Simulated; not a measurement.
Input file for the program:

Input:
```yaml
crystal:
  lattice:
    - [0.0, 3.1042375852, 3.1042375852]
    - [3.1042375852, 0.0, 3.1042375852]
    - [3.1042375852, 3.1042375852, 0.0]
  atoms:
    - { symbol: Y, position: [0.5, 0.5, 0.5] }
    - { symbol: Sb, position: [0.0, 0.0, 0.0] }
kpoints:
  mp_grid: { grid: [11, 11, 11] }
hamiltonian:
  xc: r2scan
  pseudopotentials: { kind: paw }
scf:
  occupations: { method: gaussian, width: 0.05 }
relax:
  f_tol: 0.01
  max_steps: 60
  cell: { stress_tol: 0.008 }
output: { eigenvalues: true }
```

Output (shortened):

```
Pseudopotential: Y, paw, valence charge 11
Pseudopotential: Sb, paw, valence charge 15
Functional definition: r2SCAN
Crystal: 2 atoms, lattice volume = 59.827 Å³
Basis set: ecut = 500 eV, 1471 PW (Γ), exchange–correlation on 144×144×144 points (64 copies of the dense FFT grid, shifted against one another)
Bands: 17, of which v1, the nominal top of the filled ones, is band 13 counted from 1 (12 counted from 0)
Symmetry: 48 space group operations
Space group: Fm-3m (ITA 225), of the structure as read, at distance tolerance 3.9e-5 Å
k-points: 56 of 1331
SCF iter   1: F=—  HF=-10361.646480 eV  |F-HF|=—  |Δ(HF+E_count)|=         —  Δρ=6.63e-3  dr2=4.95e-2  dr2_τ=7.03e-3  ethr=1.77e-3  ⟨swp⟩=5.8  Hψ=4858  notcnv=0
preconditioner: auto → none
SCF iter   2: F=—  HF=-10361.669065 eV  |F-HF|=—  |Δ(HF+E_count)|=   2.26e-2  Δρ=2.55e-3  dr2=2.17e-3  dr2_τ=1.29e-3  ethr=1.90e-4  ⟨swp⟩=3.4  Hψ=2142  notcnv=0  defer=1
SCF iter   3: F=—  HF=-10361.669532 eV  |F-HF|=—  |Δ(HF+E_count)|=   4.68e-4  Δρ=1.47e-3  dr2=5.88e-4  dr2_τ=2.78e-5  ethr=8.36e-6  ⟨swp⟩=2.0  Hψ=1617  notcnv=0  defer=1
SCF iter   4: F=—  HF=-10361.669884 eV  |F-HF|=—  |Δ(HF+E_count)|=   3.51e-4  Δρ=3.13e-4  dr2=3.66e-5  dr2_τ=1.78e-6  ethr=2.26e-6  ⟨swp⟩=2.0  Hψ=1172  notcnv=0  defer=1
SCF iter   5: F=—  HF=-10361.669889 eV  |F-HF|=—  |Δ(HF+E_count)|=   5.64e-6  Δρ=4.44e-5  dr2=2.01e-6  dr2_τ=8.49e-8  ethr=1.41e-7  ⟨swp⟩=2.0  Hψ=1595  notcnv=0  defer=1
SCF iter   6: F=—  HF=-10361.669889 eV  |F-HF|=—  |Δ(HF+E_count)|=   1.83e-7  Δρ=1.69e-5  dr2=2.14e-7  dr2_τ=6.25e-9  ethr=7.75e-9  ⟨swp⟩=3.0  Hψ=1490  notcnv=0  defer=1
SCF iter   7: F=-10361.669889 eV  HF=-10361.669889 eV  |F-HF|=1.13e-10  |Δ(HF+E_count)|=   3.38e-8  Δρ=2.72e-6  dr2=5.97e-9  dr2_τ=8.24e-11  ethr=3.85e-10  ⟨swp⟩=5.2  Hψ=3806  notcnv=0
SCF 1 converged in 7 iterations: F = -10361.669889 eV  dr2 = 5.97e-9
relax step   1: F+E_penalty+E_count = -10361.66988946 eV  Δ(F+E_penalty+E_count) = +0.000e0 eV  max|allowed force component| = 0.0 eV/Å  Δτ_max = 0.0000 Å  P = +0.046 GPa  Ω = 59.827 Å³  (7 SCF iters, dr2 threshold 1.00e-7 eV, accepted)
Crystal: 2 atoms, lattice volume = 59.906 Å³
iter 1 solved again at ethr=1.06e-8 eV; its pass at ethr=3.10e-3 eV (dr2=2.76e-6 eV) is discarded
SCF iter   1: F=—  HF=-10361.669848 eV  |F-HF|=—  |Δ(HF+E_count)|=         —  Δρ=5.59e-5  dr2=4.53e-6  dr2_τ=1.84e-5  ethr=1.06e-8  ⟨swp⟩=2.1  Hψ=6050  notcnv=0
preconditioner: auto → none
SCF iter   2: F=—  HF=-10361.669879 eV  |F-HF|=—  |Δ(HF+E_count)|=   3.17e-5  Δρ=2.30e-5  dr2=4.46e-7  dr2_τ=1.12e-7  ethr=1.06e-8  ⟨swp⟩=2.0  Hψ=1682  notcnv=0
SCF iter   3: F=—  HF=-10361.669879 eV  |F-HF|=—  |Δ(HF+E_count)|=   8.83e-9  Δρ=1.12e-5  dr2=5.49e-8  dr2_τ=2.69e-9  ethr=1.72e-9  ⟨swp⟩=2.0  Hψ=1195  notcnv=0
SCF iter   4: F=-10361.669879 eV  HF=-10361.669879 eV  |F-HF|=1.03e-9  |Δ(HF+E_count)|=   5.50e-8  Δρ=2.01e-6  dr2=1.91e-9  dr2_τ=6.20e-10  ethr=2.04e-11  ⟨swp⟩=3.1  Hψ=3810  notcnv=0
SCF 2 converged in 4 iterations: F = -10361.669879 eV  dr2 = 1.91e-9
relax step   2: F+E_penalty+E_count = -10361.66987944 eV  Δ(F+E_penalty+E_count) = +1.002e-5 eV  max|allowed force component| = 0.0 eV/Å  Δτ_max = 0.0000 Å  P = -0.039 GPa  Ω = 59.906 Å³  energy of the carried Pulay correction = -1.172e-5 eV  (4 SCF iters, …
Crystal: 2 atoms, lattice volume = 59.870 Å³
iter 1 solved again at ethr=2.19e-9 eV; its pass at ethr=3.10e-3 eV (dr2=5.70e-7 eV) is discarded
SCF iter   1: F=—  HF=-10361.669882 eV  |F-HF|=—  |Δ(HF+E_count)|=         —  Δρ=2.56e-5  dr2=9.52e-7  dr2_τ=3.93e-6  ethr=2.19e-9  ⟨swp⟩=2.1  Hψ=6050  notcnv=0
preconditioner: auto → none
SCF iter   2: F=—  HF=-10361.669889 eV  |F-HF|=—  |Δ(HF+E_count)|=   6.82e-6  Δρ=1.08e-5  dr2=1.03e-7  dr2_τ=2.33e-8  ethr=2.19e-9  ⟨swp⟩=2.0  Hψ=1682  notcnv=0
SCF iter   3: F=—  HF=-10361.669889 eV  |F-HF|=—  |Δ(HF+E_count)|=   2.92e-9  Δρ=5.37e-6  dr2=1.31e-8  dr2_τ=5.77e-10  ethr=3.95e-10  ⟨swp⟩=2.0  Hψ=1175  notcnv=0
SCF iter   4: F=-10361.669889 eV  HF=-10361.669889 eV  |F-HF|=5.28e-11  |Δ(HF+E_count)|=   1.21e-8  Δρ=9.40e-7  dr2=3.62e-10  dr2_τ=1.57e-10  ethr=1.46e-11  ⟨swp⟩=5.0  Hψ=3185  notcnv=0
SCF 3 converged in 4 iterations: F = -10361.669889 eV  dr2 = 3.62e-10
relax step   3: F+E_penalty+E_count = -10361.66988925 eV  Δ(F+E_penalty+E_count) = -9.801e-6 eV  max|allowed force component| = 0.0 eV/Å  Δτ_max = 0.0000 Å  P =  0.000 GPa  Ω = 59.870 Å³  energy of the carried Pulay correction = -6.351e-6 eV  (4 SCF iters, …
Crystal: 2 atoms, lattice volume = 59.870 Å³
iter 1 solved again at ethr=1.74e-7 eV; its pass at ethr=3.10e-3 eV (dr2=4.52e-5 eV) is discarded
SCF iter   1: F=—  HF=-10361.669894 eV  |F-HF|=—  |Δ(HF+E_count)|=         —  Δρ=1.17e-6  dr2=3.54e-10  dr2_τ=9.35e-10  ethr=1.74e-7  ⟨swp⟩=3.8  Hψ=7576  notcnv=0
preconditioner: auto → none
SCF iter   2: F=—  HF=-10361.669894 eV  |F-HF|=—  |Δ(HF+E_count)|=   8.58e-7  Δρ=5.80e-7  dr2=1.13e-10  dr2_τ=8.86e-11  ethr=1.36e-12  ⟨swp⟩=3.7  Hψ=2404  notcnv=0
SCF iter   3: F=—  HF=-10361.669894 eV  |F-HF|=—  |Δ(HF+E_count)|=  4.18e-11  Δρ=2.53e-7  dr2=1.47e-11  dr2_τ=6.78e-12  ethr=4.36e-13 (applied; sched 1.00e-12)  ⟨swp⟩=2.0  Hψ=1621  notcnv=0
SCF iter   4: F=—  HF=-10361.669894 eV  |F-HF|=—  |Δ(HF+E_count)|=  2.00e-11  Δρ=6.49e-8  dr2=8.73e-13  dr2_τ=4.92e-13  ethr=5.66e-14 (applied; sched 1.00e-12)  ⟨swp⟩=2.1  Hψ=1625  notcnv=0
SCF iter   5: F=-10361.669894 eV  HF=-10361.669894 eV  |F-HF|=0.00e0  |Δ(HF+E_count)|=  3.64e-12  Δρ=1.53e-8  dr2=2.19e-13  dr2_τ=2.37e-14  ethr=1.00e-12  ⟨swp⟩=5.1  Hψ=3621  notcnv=0
SCF 4 converged in 5 iterations: F = -10361.669894 eV  dr2 = 2.19e-13
relax step   4: F+E_penalty+E_count = -10361.66989442 eV  Δ(F+E_penalty+E_count) = -5.173e-6 eV  max|allowed force component| = 0.0 eV/Å  Δτ_max = 0.0000 Å  P =  0.000 GPa  Ω = 59.870 Å³  stress off target by 8.32e-5 GPa  SCF on the basis re-selected at this …
basis re-selected at this cell: Δ(F+E_penalty+E_count) = -5.173e-6 eV, ΔP = +0.000 GPa vs the last step
the relaxation is at rest under the 48 symmetry operations that the run kept from its start: a minimum is not shown …
SCF converged after 5 iterations
Stability not checked: this state was not tested for a lower state beside it, because too few of the mixer's solves of this state at the end of the SCF gave a …
Free energy (F): -10361.669894 eV
Harris-Foulkes:  -10361.669894 eV  (|F-HF|=0.00e0)
Internal energy: -10361.669565 eV  (E = F + TS)
E sigma→0 (E₀):  -10361.669730 eV
Entropy (-TS):   -0.000329 eV (-0.165 meV/atom)
Fermi energy:    10.007957 eV
--- Per-component energies (eV) ---
  E_band       = -292.412554
  E_kinetic    = 511.995564
  E_local      = -2228.107508  (includes V_loc(G=0)·N_el)
  E_nonlocal   = 413.540402
  E_hartree    = 938.473446
  E_xc         = -296.497503
  E_vxc        = -325.978557  (∫ρ·V_xc dr)
  E_paw        = -7445.265174  (= ΣΔE_a)
  E_vpaw       = -559.671929  (= ΣTr[D̂ρ^β])
  E_aug_tail   = 0.000003  (compensation charges beyond the density's cutoff)
  E_vtau       = 18.862566  (kinetic-family band-sum trace: ∫τ·v_τ [+ j·A + Jᵃ·Aᵃ] dr)
  E_ewald      = -2256.160878
  E_core_change = 0.352084  (= ΣΔE_core)
  E_smearing   = -0.000329  (= −TS)
  E_closure    = 0.000000  (closes the sum)
  Σ components = -10361.669894   (vs F -10361.669894, Δ=0.00e0)
  [band-id]    e_kinetic+e_local+e_nonlocal+2·e_hartree+e_vxc+e_vpaw+e_augmentation_tail+e_vtau = -292.412567   (vs E_band -292.412554, Δ=-1.34e-5)
--- Forces (eV/Å), atoms counted from 1 ---
  atom   1  Y      0.00000000     0.00000000     0.00000000
  atom   2  Sb     0.00000000     0.00000000     0.00000000
  max |Σ_I F_I| component: 0.0 eV/Å
--- Stress (GPa, compression-positive) ---
       -0.000083       0.000000       0.000000
        0.000000      -0.000083       0.000000
        0.000000       0.000000      -0.000083
  P = ⅓ Tr σ = -0.0001 GPa (-0.001 kbar)
--- Band table (eV; the first three rows and the last of 56) ---
  k-point 0: bands = ["-34.6389", "-18.7661", "-18.7661", "-18.7295", "-18.7295", "-18.7295", "-13.9263", "-13.9263", "-13.9263", "-0.3614", "10.5108", "10.5108", "10.5108", "11.2118", "11.2118", "11.2118", "11.6998"]
  k-point 1: bands = ["-34.6385", "-18.7668", "-18.7668", "-18.7294", "-18.7292", "-18.7292", "-13.9343", "-13.9254", "-13.9254", "-0.2727", "9.6723", "9.9511", "9.9511", "11.3642", "11.3642", "11.5755", "12.3433"]
  k-point 2: bands = ["-34.6374", "-18.7686", "-18.7686", "-18.7293", "-18.7286", "-18.7286", "-13.9555", "-13.9231", "-13.9231", "-0.0185", "8.4148", "9.2138", "9.2138", "11.6531", "11.6531", "11.8336", "13.4776"]
  k-point 55: bands = ["-34.6327", "-18.7702", "-18.7640", "-18.7281", "-18.7269", "-18.7233", "-13.9841", "-13.9803", "-13.9466", "1.0512", "7.1683", "7.2655", "7.7965", "12.1214", "12.7136", "13.0961", "13.7634"]
--- Relaxed structure (3 steps of the walk, 3 accepted, 1 SCFs on fresh bases) ---
  F+E_penalty+E_count = -10361.66989442 eV   max|allowed force component| = 0.0 eV/Å   (the final SCF, on the basis selected at the relaxed cell)
  cell:  # Å, volume = 59.8696 Å³
    - [0.0, 3.1049799963083173, 3.1049799963083173]
    - [3.1049799963083173, 0.0, 3.1049799963083173]
    - [3.1049799963083173, 3.1049799963083173, 0.0]
  atoms:
    - { symbol: Y, position: [0.5, 0.5, 0.5] }
    - { symbol: Sb, position: [0.0, 0.0, 0.0] }
```

Cost: roughly 11 core-seconds on shared cores.

The first step of the workflow began from a Materials Project structure, measured or hypothetical; the Crystallography Open Database files this formula in space group No. 225, but the cells were not matched. Its standing as an ambient phase is unchecked. The cell was relaxed with r²SCAN under the symmetry of its start; its stability against distortions is not shown here. No spin polarisation was allowed. Spin–orbit coupling is left out wherever it is not named.

Potentials: the later of the program's two PAW sets.

The program is a plane-wave DFT code.
